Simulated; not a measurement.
Li (fcc (Cu type)), relaxed with PBEsol (plane waves, PAW): a = 4.3215 Å, b = 4.3215 Å, c = 4.3215 Å, α = 90.00°, β = 90.00°, γ = 90.00°.

```
Property              Value
--------------------  -----
B₀ by P(V) fit (GPa)   13.6
K_Hill (GPa)           13.7
G_Hill (GPa)            5.4
Θ_D (K)                 377
```

Task: The same phase is relaxed and computed with r²SCAN in the same code. What are the cell and these values now?

Result: a = b = c = 4.3766 Å, α = β = γ = 90.00°.

- B₀ by P(V) fit (GPa) = 13.0
- K_Hill (GPa) = 13.0
- G_Hill (GPa) = 5.2
- Θ_D (K) = 371

Not the usual ambient phase: Li, fcc (Cu type). All cells were relaxed under the symmetry of their starts (and spin orders); stability against distortions was not tested throughout.

Potentials: the later of the program's two PAW sets.

The program is a plane-wave DFT code.
